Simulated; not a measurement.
Relaxed-ion elastic tensor of SrScO₂F in space group P4/mmm (No. 123; Sr on 1d, Sc on 1a, O on 2f, F on 1b) in GPa (Voigt order), DFT-PBEsol with PAW potentials; density 4.52 g/cm³, 13.49 Å³ per atom.

```
 268  85.2  46.0   0.0   0.0   0.0
85.2   268  46.0   0.0   0.0   0.0
46.0  46.0   279   0.0   0.0   0.0
 0.0   0.0   0.0  51.5   0.0   0.0
 0.0   0.0   0.0   0.0  51.5   0.0
 0.0   0.0   0.0   0.0   0.0  84.6
```

Task: Is the crystal mechanically stable?

Result: Yes: the smallest eigenvalue of C is 51.5 GPa.

Task: Work out the Voigt, Reuss and Hill averages.

Result: K_V = 130, K_R = 130, K_H = 130; G_V = 80.1, G_R = 71.6, G_H = 75.8 GPa.

Task: Give Young's modulus, Poisson's ratio, Pugh's ratio and the universal anisotropy index.

Result: E = 9KG/(3K + G) = 190 GPa; ν = 0.26; K/G = 1.71 (near the Pugh limit of 1.75, no verdict); A_U = 5G_V/G_R + K_V/K_R − 6 = 0.60.

Task: Estimate the sound speeds and the Debye temperature.

Result: v_l = √((K + 4G/3)/ρ) = 7150 m/s, v_t = √(G/ρ) = 4100 m/s, mean 4550 m/s; Θ = (h/k)(3n/4πV)^(1/3) v_m = 569 K.

Task: Solve the Christoffel equation for the three sound speeds along x, y, z.

Result: Eigenvalues of C_ijkl n_j n_l equal ρv². In km/s, slowest first: x 3.37, 4.33, 7.70; y 3.37, 4.33, 7.70; z 3.37, 3.37, 7.86.

Task: How much does each axis shrink under pressure?

Result: Linear compressibilities β_i = Σ_j S_ij (j = 1 to 3): x 2.5, y 2.5, z 2.8 per TPa.

The start of the workflow was typed in or built on a structure type; neither database checked (COD, Materials Project) lists it. Its standing as an ambient phase is unchecked. Symmetry was held in the PBEsol relaxation. At this level the phase is dynamically unstable (imaginary phonons). The run is not spin-polarised. The volume moved by -17 % from the start of the relaxation.

Potentials: the earlier of the program's two PAW sets. The files were generated under PBE; for other functionals the program regenerates the frozen cores, and for LDA and PBEsol the local potential too.
